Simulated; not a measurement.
NbIr:
```cif
data_IrNb
_chemical_formula_sum 'Ir1 Nb1'
_space_group_name_H-M_alt 'P 1'
_space_group_IT_number 1
_cell_length_a 2.84021
_cell_length_b 2.84021
_cell_length_c 3.85722
_cell_angle_alpha 90.000
_cell_angle_beta 90.000
_cell_angle_gamma 90.000
loop_
_space_group_symop_operation_xyz
  'x, y, z'
loop_
_atom_site_label
_atom_site_type_symbol
_atom_site_fract_x
_atom_site_fract_y
_atom_site_fract_z
_atom_site_occupancy
Ir1 Ir 0.00000 0.00000 0.00000 1
Nb1 Nb 0.50000 0.50000 0.50000 1
```

Relaxed with PBEsol.

**Question.** Which orbitals make up the states near the Fermi level in PBEsol in a plane-wave PAW code?

**Answer.** Within 0.5 eV of the Fermi level: Nb 4d 57 %, Ir 5d 32 %. Projections are on Löwdin-orthogonalised atomic valence shells; empty p or d shells of many metals are not among them.

**Question.** Tabulate the density of states.

**Answer.** States/eV per cell of 2 atoms, in 0.25 eV bins, energy from the Fermi level.

```csv
E (eV),total,Ir 5d,Nb 4d,Ir 6s
-7.85,0.11,0.00,0.00,0.04
-7.60,0.14,0.00,0.00,0.05
-7.35,0.17,0.01,0.01,0.07
-7.10,0.20,0.01,0.01,0.08
-6.85,0.25,0.02,0.02,0.11
-6.60,0.32,0.03,0.03,0.14
-6.35,0.58,0.11,0.11,0.22
-6.10,0.96,0.23,0.27,0.32
-5.85,0.99,0.30,0.31,0.25
-5.60,1.23,0.45,0.40,0.23
-5.35,1.83,0.84,0.58,0.23
-5.10,2.43,1.26,0.77,0.21
-4.85,2.80,1.65,0.81,0.12
-4.60,3.07,1.91,0.82,0.06
-4.35,2.59,1.66,0.69,0.04
-4.10,2.05,1.38,0.51,0.03
-3.85,2.25,1.58,0.55,0.03
-3.60,2.37,1.70,0.53,0.04
-3.35,2.04,1.43,0.48,0.05
-3.10,2.09,1.47,0.48,0.06
-2.85,2.70,1.94,0.56,0.10
-2.60,2.66,1.81,0.62,0.11
-2.35,2.38,1.64,0.55,0.09
-2.10,2.96,2.12,0.65,0.08
-1.85,2.71,1.78,0.71,0.08
-1.60,1.79,1.04,0.55,0.05
-1.35,1.70,0.87,0.60,0.05
-1.10,2.07,0.94,0.87,0.04
-0.85,2.40,0.93,1.21,0.04
-0.60,2.49,0.92,1.32,0.04
-0.35,2.03,0.78,1.04,0.03
-0.10,1.63,0.52,0.90,0.03
0.15,1.59,0.41,0.98,0.02
0.40,1.30,0.33,0.83,0.02
0.65,0.94,0.25,0.59,0.01
0.90,0.77,0.21,0.49,0.01
1.15,0.73,0.20,0.46,0.01
1.40,1.66,0.63,0.93,0.01
1.65,2.95,0.86,1.91,0.02
1.90,2.17,0.68,1.34,0.03
2.15,2.06,0.69,1.19,0.06
2.40,1.93,0.49,1.26,0.05
2.65,1.70,0.33,1.21,0.06
2.90,1.71,0.37,1.08,0.15
3.15,1.45,0.26,0.99,0.10
3.40,1.46,0.26,1.01,0.09
3.65,1.73,0.33,1.21,0.08
3.90,1.94,0.38,1.38,0.06
4.15,1.96,0.39,1.40,0.06
4.40,1.50,0.29,1.03,0.06
4.65,0.78,0.13,0.46,0.06
```

Space group P4/mmm (L1₀ or tetragonal B2). The workflow started from an entry of the Crystallography Open Database (COD). Whether it is the stable phase at ambient conditions was not checked. The cell was relaxed with PBEsol under the symmetry of its start; of distortions, only those at the zone centre were tested. The run is not spin-polarised. Spin–orbit coupling is left out wherever it is not named.

Potentials: the later of the program's two PAW sets.
